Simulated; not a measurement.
Cm2Se in the antifluorite structure

Computed with an electronic-structure code (plane waves, PAW, 420 eV cutoff): PBEsol, scalar-relativistic, collinear spin, 8×8×8 k-mesh, Gaussian smearing of 0.05 eV; PAW files: the program's generated set soft_2.

```
CELL_PARAMETERS angstrom
0.00000 3.40320 3.40320
3.40320 0.00000 3.40320
3.40320 3.40320 0.00000
ATOMIC_POSITIONS crystal
Cm 0.25000 0.25000 0.25000
Cm 0.75000 0.75000 0.75000
Se 0.00000 0.00000 0.00000
```

The start was a prototype's sites filled with these elements, not a measured cell.

Magnetic state: ferromagnetic, site spin moments Cm 6.76 μB.

The run above is the reference. The same cell was run again with other input settings; several of them aren't fit for production, so the rows show the settings' effect and aren't properties of the material.

```tsv
keys changed	outcome	ΔE (meV/atom)	P (GPa)	gap on the mesh (eV)	cell moment (μB)	largest force component (eV/Å)	SCF iterations	rough core-seconds	new warnings
none (reference)	converged	0.0	0.0	metal	14.67	0.000	–	–	–
scf.n_extra_bands: 16; basis.ecutwfc: 420 → "29.4 Ry"	converged	1.0	0.0	metal	14.67	0.000	12	19	cutoff below recommended
scf.lower_state_search: "standard"	converged	0.0	0.0	metal	14.67	0.000	12	20	–
```

ΔE is the energy with the smearing extrapolated to zero. It is left out where the change alters the Hamiltonian or the spin treatment. The varied runs start from atomic densities (corrected by the program's trained start where that serves), with the default search for lower states unless a row changes it, while the reference went on from a saved state, so a magnet may end in another state whatever the setting.

(1) What happens with these changes: scf.algorithm: "direct_min"; scf.occupations.width: 0.05 → null; scf.occupations.method: "gaussian" → "tetrahedron_uncorrected"?

Answer:

(1) outcome refused, SCF iterations 0, rough core-seconds 0.1. Message: inconsistent input (scf.algorithm, scf.occupations.method): direct minimisation with tetrahedron occupations — the free energy that is minimised is that of smeared or fixed occupations, and a tetrahedron fill has neither; use a smearing scheme or fixed occupations, or the default algorithm without …

2 further runs (cut off, refused for memory, with changed atoms or starts, or in doubt) are left out.

Of the reference: Without a U the 5f levels of Cm lie too near the Fermi level, so their share of the states there, and what hangs on it, is overstated. Spin–orbit coupling, which matters for such heavy elements, is left out. Site moments are of spin, integrated over atomic spheres. No antiparallel order was tried.

Hardware used for the timed runs behind this: 4 threads of Arm Neoverse V1. The hosts were shared with other jobs. The program was a development build.
